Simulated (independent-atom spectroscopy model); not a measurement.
# Zr₄Pd₂O: photoelectron survey

Material: Zr₄Pd₂O, density 8.06 g/cm³ (from a DFT-relaxed cell). Simulated survey. Each area is atoms × Dirac-Hartree-Slater cross section × dipole angular factor (unpolarised light) × TPP-2M mean free path, with flat transmission and tabulated elemental binding energies, so there are no chemical shifts. The TPP-2M gap parameter is set to 0, which shortens the paths if the solid is an insulator. Listed are full shells bound by more than 14 eV, with kinetic energy above 150 eV and area above 1 % of the strongest (a doublet is listed only if both partners pass the cuts on binding and kinetic energy, and then whole if its stronger partner passes 1 %); Auger lines and the 2s levels of N, O and F are left out, and shallow levels are bands in real solids.

Input settings:

```yaml
task: "xps"
elements: ["Zr", "Pd", "O"]
counts: [4, 2, 1]
density: 8.06   # g/cm^3
photon_energy: 1486.7   # eV
source_analyser_angle: 60   # deg
valence_electrons: 42
tpp_gap_parameter: 0.0   # eV
```

Conditions: photon energy 1486.7 eV, 60° between source and analyser.

```tsv
binding energy (eV)	assignment	relative intensity
27.1	Zr 4p3/2	15.9
28.5	Zr 4p1/2	8.3
50.6	Zr 4s	8.6
50.9	Pd 4p3/2	14.3
55.7	Pd 4p1/2	7.3
87.1	Pd 4s	6.9
178.8	Zr 3d5/2	85.2
181.1	Zr 3d3/2	58.7
329.8	Zr 3p3/2	100.0
335.2	Pd 3d5/2	88.6
340.5	Pd 3d3/2	61.0
343.5	Zr 3p1/2	50.8
430.3	Zr 3s	39.5
532.0	O 1s	12.5
532.3	Pd 3p3/2	65.2
559.9	Pd 3p1/2	31.9
671.6	Pd 3s	22.2
```

Q: How do the shares of the listed intensity compare with the atomic fractions?

A: Zr: 54.2 % of the intensity, 57.1 % of the atoms; Pd: 43.9 % of the intensity, 28.6 % of the atoms; O: 1.8 % of the intensity, 14.3 % of the atoms. Subshell cross sections and mean free paths differ from peak to peak.
